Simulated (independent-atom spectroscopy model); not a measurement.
Angle-resolved photoemission from 18 nm C on GaAs

Model calculation of the angle-resolved photoelectron peak ratio of a uniform film on a substrate, with effective attenuation lengths from TPP-2M inelastic mean free paths (nominal band gaps) corrected for elastic scattering by the single-scattering albedo, Dirac-Hartree-Slater cross sections, magic-angle geometry in the dipole approximation. Angles are from the surface normal. Film C (2.11 g/cm³) on GaAs (5.32 g/cm³), photon energy 5414.7 eV, peaks C 1s (film) and As 2p3/2 (substrate).

Attenuation lengths: 9.91 nm for the film peak in the film, 8.16 nm for the substrate peak in the film and 6.23 nm in the substrate.

The ratio is R = R∞·[1 − exp(−d/(L_f cos θ))]/exp(−d/(L_s cos θ)), with L_f and L_s the first two lengths and R∞ = 0.2224 the ratio of the bulk signals, which holds the third.

```
emission angle (°)  film/substrate ratio
                 0                  1.69
                10                  1.76
                20                  1.99
                30                  2.49
                40                  3.59
                45                  4.65
                50                  6.47
                55                  9.98
```
